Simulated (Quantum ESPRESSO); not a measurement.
```
PbSnF4
1.0
    4.36847     0.00000     0.00000
    0.00000     4.36847     0.00000
    0.00000     0.00000    11.08537
Sn Pb F
2 2 8
Direct
  0.00000   0.50000   0.14284
  0.50000   0.00000   0.85716
  0.00000   0.50000   0.61892
  0.50000   0.00000   0.38108
  0.00000   0.50000   0.33424
  0.50000   0.00000   0.66576
  0.50000   0.50000   0.50000
  0.00000   0.00000   0.50000
  0.00000   0.00000   0.20140
  0.50000   0.50000   0.20140
  0.50000   0.50000   0.79860
  0.00000   0.00000   0.79860
```
The cell comes from the Materials Project (a computed structure). It is SnPbF4 in P4/nmm; whether this form has been observed was not checked. Stability against distortions was not tested. Forces on the atoms reach 0.16 eV/Å at this level.

A lattice sum over point charges, one formal value an element (Sn +2, Pb +2, F -1), with no Sternheimer factor, costs far less than a self-consistent run. Taken along the main axis of each site's self-consistent tensor, it gives:

```
site                      V along that axis, point charges (a.u.)
------------------------  ---------------------------------------
Sn (atoms 1, 2)                                            -0.003
Pb (atoms 3, 4)                                             0.013
F1 (atoms 5, 6)                                             0.050
F2 (atoms 7, 8)                                            -0.003
F3 (atoms 9, 10, 11, 12)                                    0.042
```

Task: How do the values of the PAW reconstruction of the field gradient on a scalar-relativistic PBE ground state (a modified build of Quantum ESPRESSO, JTH datasets) compare?

Result: 
```json
[
 {"site": "Sn", "Vzz, PAW (a.u.)": "-1.982", "PAW over point charges": "–"},
 {"site": "Pb", "Vzz, PAW (a.u.)": "0.135", "PAW over point charges": "10"},
 {"site": "F1", "Vzz, PAW (a.u.)": "0.849", "PAW over point charges": "17"},
 {"site": "F2", "Vzz, PAW (a.u.)": "-0.195", "PAW over point charges": "–"},
 {"site": "F3", "Vzz, PAW (a.u.)": "0.641", "PAW over point charges": "15"}
]
```
  Cores are frozen. Against all-electron runs on small test molecules, this scheme's |Vzz| missed by −6 to +4 % (−29 % in KF) on F. Sn, Pb had no test against all-electron runs. Spin–orbit coupling is left out, a limit on Sn, Pb.
